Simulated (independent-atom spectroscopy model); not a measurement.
NiSb: electron backscattering and penetration

Material: NiSb, density 8.673 g/cm³ (from a cell in the Crystallography Open Database). Simulated by single-scattering Monte Carlo in a thick homogeneous target (6000 tracks per energy, so values carry statistical noise): Dirac partial-wave elastic cross sections of free atoms and continuous slowing down by the Joy-Luo formula, without straggling or secondary electrons. Tracks are followed down to 3 % of the beam energy or 100 eV, whichever is larger.

Input settings:

```yaml
task: "sem"
elements: ["Ni", "Sb"]
counts: [1, 1]
density: 8.673   # g/cm^3
beam_energy: [2, 10, 15]   # keV
tilt: 30   # deg
```

Beam tilt 30° from the normal.

```csv
beam (keV),backscatter coefficient,mean exit energy / beam energy,depth holding 99 % of tracks (nm),median deposition depth (nm),radius holding 90 % of exits (nm)
2,0.39,0.71,33,8.8,16
10,0.40,0.74,340,99,190
15,0.42,0.74,660,190,370
```

Run: 0.84 s of CPU time on 1 thread of Intel(R) Xeon(R) Processor @ 2.60GHz (shared host), peak memory 0.87 GiB.
